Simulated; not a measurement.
According to PBE in a plane-wave PAW code, LiTl in the CsCl type structure (Pm-3m) relaxes to a = 3.500 Å. Li has 8 nearest neighbours from 3.03 Å (cubic). Its formation energy from the elements is -0.22 eV/atom, with no fitted shifts.

Electronic character: metallic (no gap).

An equation-of-state fit gives a bulk modulus of 26.6 GPa.

The workflow started from an entry of the Crystallography Open Database (COD). Its standing as an ambient phase is unchecked. The PBE relaxation kept the symmetry of its start; whether a distortion lowers the energy is not shown. The references are the lowest solids computed at this level, not always the standard phases. Spin–orbit coupling is left out wherever it is not named.

Potentials: the later of the program's two PAW sets.
